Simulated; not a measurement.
A relaxed cell of GaIr is given with its symmetry left out. It comes from a database structure that was distorted and then relaxed.

Theory: DFT PBE, scalar-relativistic, plane waves, PAW. Cutoff 420 eV, Γ-centred mesh, Gaussian smearing, no spin polarisation.

```
Ga Ir
1.0
     3.05695    0.00000    0.00000
     0.00000    3.05695    0.00000
     0.00000    0.00000    3.05695
Ga Ir
1 1
Cartesian
  0.0000 0.0000 0.0000
  1.5285 1.5285 1.5285
```

Formation energies are uncorrected and refer to the elements' standard structures at the same level.

Task: Find its symmetry and describe it.

Result: Pm-3m (No. 221), the caesium chloride type. Conventional cell: a = 3.057 Å. Ga is surrounded by 8 Ir at 2.65 Å and 6 Ga at 3.06 Å; Ir is surrounded by 8 Ga at 2.65 Å and 6 Ir at 3.06 Å.

Task: How far does it lie from the elements in energy?

Result: −0.36 eV/atom. Whether it is stable depends on the other phases of the system, which aren't compared here.

Task: Is it a metal?

Result: Yes, bands cross the Fermi level on the 18×18×18 mesh.

The last run used an 18×18×18 mesh for its 2-atom cell and Gaussian smearing of 0.10 eV. These runs have no spin–orbit coupling, which can matter for Ir. Symmetry constrained the relaxation, so the result can be a saddle point.

Wall-clock times with 2 to 4 atoms in the input, where recorded: PBE single point (2 runs), 3 to 3.2 s each; PBE cell relaxation (2 runs), 22 to 24 s each. They ran on one thread of Arm Neoverse V2. The times give a sense of scale, and aren't a controlled comparison. The hosts were shared, and the program was a development build.
